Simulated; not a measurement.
**Question.** Monolayer HfAs₄Ge₂ (MA2Z4 (octahedral core, outer Z over the far inner Z)-type, P-3m1 in the vacuum cell, 7 atoms) is relaxed with PBE in a plane-wave PAW code. What in-plane lattice and thickness result?

**Answer.** a = 3.870 Å; 10.08 Å between the outermost nuclei.

Electronic character: metallic. Work function: 4.52 eV. Gap with spin–orbit coupling: none.

The layer was typed in or built on a layer type; whether it exists free-standing was not checked. The cell was relaxed with PBE under the symmetry of its start; whether a distortion lowers the energy is not shown. The run is not spin-polarised. Scalar-relativistic: spin–orbit coupling is off unless named, which matters more the heavier the elements.

Potentials: the later of the program's two PAW sets.
